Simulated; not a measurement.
With PBE (plane waves, PAW), P2O5 in the orthorhombic phase (Pnma; Pearson symbol oP28) relaxes to a = 9.723 Å, b = 4.949 Å, c = 7.420 Å. P on 4c has 4 nearest neighbours from 1.46 Å (tetrahedral); O on 4c has 2 nearest neighbours from 1.59 Å (bent). Against the elements it lies at -1.90 eV/atom, with no fitted shifts.

It is gapped at this level: 4.82 eV (smallest direct gap 4.82 eV).

The first step of the workflow began from a Materials Project structure, measured or hypothetical; the Crystallography Open Database files this formula in space group No. 62, but the cells were not matched. Whether it is the stable phase at ambient conditions was not checked. The cell was relaxed with PBE under the symmetry of its start; whether a distortion lowers the energy is not shown. A crystal of weakly bound layers computed without a dispersion correction: the cell and the soft elastic constants depend strongly on that. The references are the lowest solids computed at this level, not always the standard phases (solids in place of the gases).

Potentials: the later of the program's two PAW sets.
